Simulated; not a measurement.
The relaxed structure here is a generated cell of TaAs: the first start was made by a random draw of sites in a space group, and the end was not matched to a known phase here, so it may be hypothetical. Known forms of TaAs include space group No. 109.

The end point of a relaxation of TaAs. These are PBE (plane waves to 420 eV, PAW, scalar-relativistic) values and carry that method's errors.

```xyz
2
Lattice="3.2145 0.0000 0.0000 0.0000 3.2145 0.0000 0.0000 0.0000 3.2145" Properties=species:S:1:pos:R:3 pbc="T T T"
As     1.6072     1.6072     1.6072
Ta     0.0000     0.0000     0.0000
```

Question: Determine the symmetry and give the standard cell with its independent sites.

Answer: Space group Pm-3m (No. 221); a = b = c = 3.214 Å, α = β = γ = 90.00°

| atom | site | symmetry | x | y | z |
|---|---|---|---|---|---|
| As | 1b | m-3m | 0.5000 | 0.5000 | 0.5000 |
| Ta | 1a | m-3m | 0.0000 | 0.0000 | 0.0000 |

This is the CsCl type.

Question: Give the shortest distances between elements (the closest pairs, up to four, under 3.6 Å).

Answer: As–Ta 2.78 Å; As–As 3.21 Å; Ta–Ta 3.21 Å.

```yaml
volume_per_atom: 16.61 Å³
band_gap: zero (metallic)
Density of states at the Fermi level: about 0.33 states/eV/atom (0.05 eV Fermi–Dirac broadening, 14×14×14 k-mesh)
```

No spin polarisation in the result.

The run could not lose the symmetry of its start, so the end can be a saddle point.
